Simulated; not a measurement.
HgSe (zinc blende, space group No. 216) at seven volumes, HSE06 in a plane-wave PAW code, scaled uniformly. One row is withheld.

| V (Å³/atom) | P (GPa) |
|---|---|
| 26.831 | 6.01 |
| 27.716 | 3.65 |
| 28.600 | 1.67 |
| 29.485 | 0.01 |
| 30.369 | ? |
| 31.254 | -2.54 |
| 32.139 | -3.52 |

**Question.** Fit the shown pressures and predict the withheld one.

**Answer.** P = (3/2)B₀(x^(7/2) − x^(5/2))[1 + (3/4)(B′ − 4)(x − 1)] with x = (V₀/V)^(2/3). Least squares on the six rows gives V₀ = 29.492 Å³/atom, B₀ = 50.5 GPa, B′ = 4.87. At V = 30.369, x = 0.9807 and P = -1.38 GPa. The run itself gave -1.38 GPa.

Space group F-43m (zinc blende). Symmetry was held in the HSE06 relaxation. The hybrid run found no gap, on a coarse k-mesh. Scalar-relativistic: spin–orbit coupling is off unless named, which matters more the heavier the elements.

Potentials: the later of the program's two PAW sets.
